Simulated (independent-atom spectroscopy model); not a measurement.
# Simulated characterisation of RbMnH₄Cl₃O₂

Density 2.468 g/cm³ (from a DFT-relaxed cell); formula mass 283 g/mol; mass fractions Rb 30.2 %, Mn 19.4 %, H 1.4 %, Cl 37.6 %, O 11.3 %.

**Photoelectron survey.** Simulated survey. Each area is atoms × Dirac-Hartree-Slater cross section × dipole angular factor (unpolarised light) × TPP-2M mean free path, with flat transmission and tabulated elemental binding energies, so there are no chemical shifts. The TPP-2M gap parameter is set to 0, which shortens the paths if the solid is an insulator. Listed are full shells bound by more than 14 eV, with kinetic energy above 150 eV and area above 1 % of the strongest (a doublet is listed only if both partners pass the cuts on binding and kinetic energy, and then whole if its stronger partner passes 1 %); Auger lines and the 2s levels of N, O and F are left out, and shallow levels are bands in real solids.

Conditions: photon energy 1486.7 eV, 45° between source and analyser.

```
binding energy (eV)  assignment  relative intensity
               15.3    Rb 4p3/2                 6.9
               16.3    Rb 4p1/2                 3.6
               18.0       Cl 3s                 8.7
               30.5       Rb 4s                 4.0
               47.2       Mn 3p                24.0
               82.3       Mn 3s                10.3
              112.0    Rb 3d5/2                42.7
              113.0    Rb 3d3/2                29.3
              200.0    Cl 2p3/2                72.5
              202.0    Cl 2p1/2                37.1
              239.1    Rb 3p3/2                59.6
              248.7    Rb 3p1/2                30.7
              270.0       Cl 2s                69.9
              326.7       Rb 3s                23.6
              532.0        O 1s                65.8
              638.7    Mn 2p3/2               100.0
              649.9    Mn 2p1/2                51.4
              769.1       Mn 2s                38.8
```

**X-ray fluorescence.** Simulated primary fluorescence of a thick homogeneous sample (Sherman equation, xraylib cascade cross sections); no secondary enhancement or detector response. Only a fixed set of main lines is modelled (Kα, Kβ; from Sc Lℓ, Lη, Lα, Lβ1-4,6,15, Lγ1-3; from Gd Mα and Mβ, which are rough), and Siegbahn partners within 80 eV are merged at their weighted mean. Lines under 1 keV or 0.3 % are left out.

Conditions: 8.048 keV photons, incidence 45°, take-off 45° from the surface.

```
energy (keV)  assignment  relative intensity  depth (μm)
       1.694    Rb Lα1,2                0.73         2.4
       1.752      Rb Lβ1                0.38         2.6
       2.622    Cl Kα1,2                 8.1         2.9
       2.816    Cl Kβ1,3                0.76         3.4
       5.895    Mn Kα1,2               100.0         9.2
       6.490    Mn Kβ1,3                15.5          11
```

The depth is the 1/e sampling depth of each line in this geometry.

**Electron-excited X-ray lines.** Calculated thin-foil intensities (RBEB ionisation, xraylib yields and rates) for an ideal detector. Only a fixed set of main lines is modelled (Kα, Kβ; from Sc Lℓ, Lη, Lα, Lβ1-4,6,15, Lγ1-3; from Gd Mα and Mβ, which are rough), and Siegbahn partners within 80 eV are merged at their weighted mean. Lines under 0.5 % are left out.

Conditions: 60 keV beam, spectrum up to 10 keV.

```
energy (keV)  assignment  relative intensity
       0.525     O Kα1,2                40.1
       0.556       Mn Lℓ                 3.3
       0.568       Mn Lη                0.98
       0.637    Mn Lα1,2                25.1
       0.648      Mn Lβ1                 7.7
       0.720    Mn Lβ3,4                 1.5
       1.482       Rb Lℓ                 1.5
       1.542       Rb Lη                0.57
       1.694    Rb Lα1,2                37.9
       1.752      Rb Lβ1                16.2
       1.823    Rb Lβ3,4                 2.2
       2.622    Cl Kα1,2               100.0
       2.816    Cl Kβ1,3                 8.1
       5.895    Mn Kα1,2                31.2
       6.490    Mn Kβ1,3                 4.2
```

**Core-loss edges.** Simulated for a thin specimen: atoms × partial cross section (first Born approximation, Dirac-Hartree-Slater continuum), single scattering, no white lines or giant resonances. Listed are K, p, d and f edges from 35 to 3200 eV; where a pair is split by more than 0.35 of the window only the lower edge is given, and overlap of windows is ignored.

Conditions: 200 keV beam, collection semi-angle 10 mrad, window 100 eV.

```tsv
edge (eV)	assignment	relative intensity	cross section (b)
47	Mn M2,3	40.6	39600
112	Rb M4,5	64.9	63300
200	Cl L2,3	100.0	32500
239	Rb M2,3	6.0	5840
532	O K	2.7	1320
639	Mn L2,3	2.9	2870
1804	Rb L3	0.14	134
2822	Cl K	0.042	13.8
```
